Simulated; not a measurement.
Settings compared: YbCuSi

The command:

```bash
dft run input.yaml --threads 1 --pin off --max-ram 2560MiB --backend cpu --events-out ev --progress --plain --runs-dir out
```

The input file (plane waves):

```yaml
crystal:
  lattice:
    - [2.090664, 3.644492, 0.02932]
    - [-2.123379, 3.66338, 0.02022]
    - [0.015754, 0.049516, 7.354478]
  atoms:
    - { symbol: Yb, position: [0.983236, 0.968237, 0.995368] }
    - { symbol: Yb, position: [0.030236, 0.940354, 0.478095] }
    - { symbol: Cu, position: [0.297647, 0.343798, 0.295153] }
    - { symbol: Cu, position: [0.616381, 0.618195, 0.769371] }
    - { symbol: Si, position: [0.304919, 0.31248, 0.737881] }
    - { symbol: Si, position: [0.623803, 0.653978, 0.259336] }
kpoints:
  mp_grid: { grid: [5, 5, 3], shift: [0.0, 0.0, 0.5] }
magnetization:
  spin_polarized: true
scf:
  occupations: { method: fermi_dirac }
hamiltonian:
  pseudopotentials: { kind: paw }
  xc: pbe
basis:
  ecutwfc: 420
output:
  forces: true
  stress: true
  eigenvalues: true
  write_density: true
  write_potential: true
  elf: true
  volumetric_format: npy
```

Origin of the cell: a strained cell with displaced atoms, so it need not be a known compound.

The smearing width isn't typed, so it takes its default of 0.1 eV.

Output of this run (shortened):

```
SCF iter   1: F=—  HF=-42119.752987 eV  Δρ=1.27e-1  dr2=5.56e1  dr2_m=0.00e0  M=0.000 μB ∫|m|=0.000 μB  defer=28
SCF iter   2: F=—  HF=-42117.805898 eV  Δρ=8.99e-2  dr2=3.41e1  dr2_m=0.00e0  M=0.000 μB ∫|m|=0.000 μB  defer=54
SCF iter   3: F=—  HF=-42118.161487 eV  Δρ=9.43e-2  dr2=4.96e1  dr2_m=0.00e0  M=0.000 μB ∫|m|=0.000 μB  defer=53
SCF iter   4: F=—  HF=-42116.520816 eV  Δρ=4.45e-2  dr2=7.88e0  dr2_m=0.00e0  M=0.000 μB ∫|m|=0.000 μB  defer=53
SCF iter   5: F=—  HF=-42115.078596 eV  Δρ=2.92e-2  dr2=3.78e0  dr2_m=0.00e0  M=0.000 μB ∫|m|=0.000 μB  defer=76
[… 39 lines left out …]
SCF iter  45: F=-42114.363370 eV  HF=-42114.363370 eV  Δρ=2.85e-6  dr2=4.23e-8  dr2_m=0.00e0  M=0.000 μB ∫|m|=0.000 μB
SCF iter  46: F=-42114.363370 eV  HF=-42114.363370 eV  Δρ=3.91e-6  dr2=8.35e-8  dr2_m=0.00e0  M=0.000 μB ∫|m|=0.000 μB
SCF iter  47: F=-42114.362970 eV  HF=-42114.363376 eV  Δρ=2.37e-4  dr2=3.27e-4  dr2_m=0.00e0  M=0.000 μB ∫|m|=0.000 μB  κ⁻¹=1.0e0(r=1)
SCF iter  48: F=-42114.363370 eV  HF=-42114.363370 eV  Δρ=8.95e-6  dr2=4.00e-7  dr2_m=0.00e0  M=0.000 μB ∫|m|=0.000 μB  κ⁻¹=3.3e-4(r=2)
SCF iter  49: F=-42114.363370 eV  HF=-42114.363370 eV  Δρ=3.59e-6  dr2=6.37e-8  dr2_m=0.00e0  M=0.000 μB ∫|m|=0.000 μB
SCF 1 converged in 49 iterations: F = -42114.363370 eV  dr2 = 6.37e-8
SCF converged after 49 iterations
an eigenvalue changed by more than its tolerance at an iteration that met the thresholds in force, so the SCF went on 2 times, its first undamped step at iteration 46: the last check found none over its tolerance
Magnetization: 0.0000 μB (47.0000 up, 47.0000 down)
Absolute magnetization: 0.0000 μB (∫|ρ↑−ρ↓|)
Spin contamination: 0.0000 ħ² per cell (⟨S²⟩ above its minimum at these occupations)
Per-site moments (μB) at R_I (Å): [(0.0, 1.167474), (0.0, 1.062353), (0.0, 0.963795), (0.0, 0.936416), (0.0, 0.936416), (0.0, 0.963795)]
Free energy (F): -42114.363370 eV
Harris-Foulkes:  -42114.363370 eV  (|F-HF|=7.56e-8)
Internal energy: -42114.057705 eV  (E = F + TS)
E sigma→0 (E₀):  -42114.210538 eV
Entropy (-TS):   -0.305665 eV (-50.944 meV/atom)
Fermi energy:    12.465367 eV
--- Per-component energies (eV) ---
  E_band       = -742.339659
  E_kinetic    = 1403.526508
  E_local      = -22376.756170  (includes V_loc(G=0)·N_el)
  E_nonlocal   = 1894.307711
  E_hartree    = 9858.367399
  E_xc         = -624.087911
  E_vxc        = -741.871191  (∫ρ·V_xc dr)
  E_paw        = -19036.785496  (= ΣΔE_a)
  E_vpaw       = -638.306819  (= ΣTr[D̂ρ^β])
  E_aug_tail   = 0.000577  (compensation charges beyond the density's cutoff)
  E_ewald      = -13232.630323
  E_smearing   = -0.305665  (= −TS)
[… 3 lines left out …]
  atom   2  Yb    -1.820354    -0.301245     1.959204
  atom   3  Cu     0.877341    -0.772842    -0.920583
  atom   4  Cu     0.120704     1.220604    -0.329849
  atom   5  Si     0.257166    -0.896673    -0.248595
  atom   6  Si     0.809543     0.961630    -0.927143
  max |Σ_I F_I| component: 3.66e-5 eV/Å
--- Stress (GPa, compression-positive) ---
       -0.392860       0.053862      -2.516490
        0.053862       1.305235      -1.022731
       -2.516490      -1.022731       1.912605
  P = ⅓ Tr σ = 0.9417 GPa (9.417 kbar)
```

The same input was run again with these changes:

1. `kpoints.mp_grid.shift` [0.0, 0.0, 0.5] → [0.5, 0.5, 0.5]
2. `hamiltonian.dispersion` default → d4; `scf.occupations.method` fermi_dirac → cold; `scf.occupations.width` default → 0.001; `scf.lower_state_search` default → "off"
3. `hamiltonian.xc` pbe → lda; `scf.occupations.method` fermi_dirac → methfessel_paxton; `scf.occupations.width` default → 0.01
4. `kpoints.mp_grid.kspacing` default → 0.3; `scf.max_iter` default → 80

| run | end | SCF iterations | P (GPa) | max force component (eV/Å) | moment (μB) | ΔE(σ→0) (meV/atom) |
| --- | --- | --- | --- | --- | --- | --- |
| base | converged | 49 | 0.94 | 1.959 | 0.00 | 0 |
| 1 | converged | 49 | 0.85 | 2.008 | 0.00 | -5.03 |
| 2 | converged | 55 | -2.23 | 1.949 | 0.13 | – |
| 3 | converged | 51 | -5.92 | 1.699 | 0.15 | – |
| 4 | input refused | 0 | – | – | – | – |

Energies are compared only where functional, datasets, charge and starting cell are the same.

Caveats of the base run: f shells without a U or exact exchange are poorly placed; no moments, though an odd count or open d shells may carry them; no spin-orbit coupling, though heavy elements are present; spin is on but no moment was typed; the k mesh is coarse if the cell is a metal.

The base run took 2 min on 1 thread of Intel(R) Xeon(R) Platinum 8488C (Sapphire Rapids) (shared host), peak memory 0.66 GiB, from the program's own first density.
